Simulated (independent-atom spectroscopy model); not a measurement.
**CdF₂: microprobe k-ratios**

Material: CdF₂, density 6.387 g/cm³ (from a cell in the Crystallography Open Database). Simulated microprobe data: single-scattering Monte Carlo (8000 tracks, Dirac elastic cross sections, Joy-Luo stopping), k-ratios against notional pure-element standards, absorption on the way out, no fluorescence or Coster-Kronig feeding. H to Be give no line. Absorption of lines under 1 keV comes from tables that are poor there, so their k-ratios are uncertain by tens of per cent; lines near an edge of the matrix are ill-defined too.

Beam 15 keV at normal incidence, take-off angle 40°.

| line | mass share (%) | k-ratio | k / mass fraction | escaping fraction | mean depth (nm) |
| --- | --- | --- | --- | --- | --- |
| Cd Lα | 74.7 | 0.696 | 0.93 | 0.90 | 250 |
| F Kα | 25.3 | 0.0775 | 0.31 | 0.19 | 300 |

Run: 0.51 s of CPU time on 1 thread of Intel(R) Xeon(R) Processor @ 2.60GHz (shared host), peak memory 0.87 GiB. The time includes the standards where they had not yet been cached.
